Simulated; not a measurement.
The relaxed structure here is a generated cell of BP: the first start was made by placing the elements on the sites of a structure type, and the end was not matched to a known phase here, so it may be hypothetical. Known forms of BP include space group No. 216.

A relaxed structure of BP. These are r2SCAN (plane waves to 500 eV, PAW, scalar-relativistic) values and carry that method's errors.

```
CELL_PARAMETERS angstrom
      2.88486     0.00000     0.00000
      0.00000     2.88486     0.00000
      0.00000     0.00000     5.18597
ATOMIC_POSITIONS crystal
  B  0.00000 0.00000 0.33226
  B  0.00000 0.00000 0.66774
  P  0.50000 0.50000 0.21210
  P  0.50000 0.50000 0.78790
```

Q: Determine the symmetry and give the standard cell with its independent sites.

A: Space group P4/mmm (No. 123); a = b = 2.8849 Å, c = 5.1860 Å, α = β = γ = 90.00°

```csv
atom,site,symmetry,x,y,z
B,2g,4mm,0.0000,0.0000,0.3323
P,2h,4mm,0.5000,0.5000,0.2121
```

Q: Give the shortest distances between elements (the closest pairs, up to four, under 3.6 Å).

A: B–B 1.74 Å; B–P 2.13 Å; P–P 2.20 Å.

- Volume per atom: 10.79 Å³
- Band gap: no gap (metallic)
- Density of states at the Fermi level: about 0.26 states/eV/atom (0.05 eV Fermi–Dirac broadening, 16×16×9 k-mesh)

No spin polarisation in the result.

The run could not lose the symmetry of its start: the end is stationary, and may be a saddle point rather than a minimum.

It was reached from a disturbed copy of a P4/mmm (No. 123) cell, against which it lies -0.30 eV/atom.
